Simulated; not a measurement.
**Property card for MgCdS$_{2}$**

MgCdS2:
```yaml
crystal:
  lattice:
    - [4.07500, 0.00000, 0.00000]
    - [-2.03750, 3.52905, 0.00000]
    - [0.00000, 0.00000, 6.57316]
  atoms:
    - { symbol: Cd, position: [0.33333, 0.66667, 0.00639] }
    - { symbol: S, position: [0.33333, 0.66667, 0.39031] }
    - { symbol: Mg, position: [0.66667, 0.33333, 0.50006] }
    - { symbol: S, position: [0.66667, 0.33333, 0.87324] }
```

Space group P3m1 (No. 156); conventional cell a = b = 4.075 Å, c = 6.573 Å, α = β = 90.00°, γ = 120.00°.

Method: plane-wave PAW PBEsol. Geometry: relaxed at this level of theory. Other levels are named where they apply.

Cell and energy:

| Quantity | Result |
|---|---|
| Volume per atom | 23.63 Å³ |
| Density | 3.53 g/cm³ |
| Formation energy from the elements (no fitted shifts) | -1.02 eV/atom |

Electronic structure:

| Quantity | Value |
|---|---|
| Band gap | 1.90 eV (direct) |
| Valence-band maximum | at Γ |
| Conduction-band minimum | at Γ |
| Electron effective mass | 0.18, 0.18, 0.20 mₑ (principal values) |
| Hole effective mass, band 1 of 2 at the edge | 1.5 along x, 3.4 along z (mₑ) |
| Hole effective mass, band 2 of 2 at the edge | 0.20 along x, 3.4 along z (mₑ) |

Mechanics:

| Quantity | Value |
|---|---|
| Bulk modulus (Birch–Murnaghan fit) | 59.1 GPa |
| Pressure derivative B′ | 4.2 |
| Elastic constants (relaxed ions, GPa) | C11 = 84.3, C12 = 50.7, C13 = 43.5, C14 = -0.3, C33 = 88.4, C44 = 15.5 |
| Mechanical stability | stable (all eigenvalues of C positive) |
| Hill bulk and shear moduli | 59.1 and 17.3 GPa |
| Young's modulus | 47.3 GPa |
| Poisson's ratio | 0.37 |
| Debye temperature from the elastic constants | 259 K |
| Piezoelectric stress constants (proper, relaxed ions, C/m²) | e15 = e24 = -0.18, e16 = e21 = -0.02, e22 = 0.02, e31 = e32 = -0.24, e33 = 0.51 |

Dielectric response:

| Property | Result |
|---|---|
| Electronic dielectric constant ε∞ (DFPT) | 5.05 (xx = yy), 5.05 (zz) |
| Static dielectric constant ε0 (ions relaxed, cell fixed) | 7.83 (xx = yy), 8.24 (zz) |
| Born charges (a third of the trace) | Cd +2.05, S -2.07 to -1.92, Mg +1.95 e |

Phonons:

| Quantity | Value |
|---|---|
| Highest zone-centre frequency (without LO–TO term) | 327 cm^-1 |
| Zone-centre stability | no imaginary mode at Γ |

The start of the workflow was typed in or built on a structure type; neither database checked (COD, Materials Project) lists it. Its standing as an ambient phase is unchecked. The PBEsol relaxation kept the symmetry of its start. The volume moved by 22 % from the start of the relaxation. Signs of piezoelectric constants follow the polarity of the cell as given. The references are the lowest solids computed at this level, not always the standard phases. Scalar-relativistic: spin–orbit coupling is off unless named, which matters more the heavier the elements.

Potentials: the earlier of the program's two PAW sets. The files were generated under PBE; for other functionals the program regenerates the frozen cores, and for LDA and PBEsol the local potential too.
